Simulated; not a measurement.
Starting cell, MoSe₂ (2H-MoS2 type, space group P6_3/mmc):

```
CELL_PARAMETERS angstrom
      3.30492     0.00000     0.00000
     -1.65246     2.86214     0.00000
      0.00000     0.00000    13.09141
ATOMIC_POSITIONS crystal
  Mo 0.33333 0.66667 0.25000
  Mo 0.66667 0.33333 0.75000
  Se 0.33333 0.66667 0.62343
  Se 0.66667 0.33333 0.12343
  Se 0.66667 0.33333 0.37657
  Se 0.33333 0.66667 0.87657
```

Scan: atom 4 (Se, nearest neighbour Mo at 2.527 Å; its periodic images, 3.3 Å or more away, move with it) is displaced towards the nearest neighbour, direction (-0.654, 0.378, 0.656) in Cartesian axes, by s. The other atoms stay.

Method: r2SCAN+rVV10 (plane waves to 500 eV, PAW, scalar-relativistic). k mesh 9×9×2 (Γ-centred), Fermi-Dirac smearing 0.05 eV. Energies are smeared free energies. Left out: 2 of 11 points, with atoms too close for the PAW data. As the smearing reaches across the gap at some points, energies and forces of such displacements shift with the k mesh and the smearing. MoSe2 is run without spin polarisation. MoSe2 was relaxed with its symmetry unable to fall. The PAW data are the program's earlier set. ΔE is measured from the undisplaced structure. The last digit holds for this mesh only.

| s (Å) | ΔE (meV/cell) |
|---|---|
| -0.760 | 1637.9 |
| -0.608 | 1203.3 |
| -0.456 | 778.1 |
| -0.304 | withheld |
| -0.152 | 115.7 |
| 0.000 | 0.0 |
| 0.152 | 160.0 |
| 0.304 | 763.6 |
| 0.456 | 2072.3 |

Fit a polynomial form (powers 2, 3, 4) to the given rows and predict ΔE at s = -0.304.

Least squares on the 8 given rows: ΔE = (6194)·s² + (6763)·s³ + (3099)·s⁴, in meV/cell with s in Å; root-mean-square residual 10.93 meV/cell. At -0.304 the fit gives 408.9 meV/cell; the calculation gives 399.0 meV/cell, so the interpolation is off by 9.9 (+2.5 %). The quadratic term alone would give 572.4 meV/cell.

(A displaced cell: forces are minus the slopes of the energy, force constants its curvatures, and phonons follow from these.)
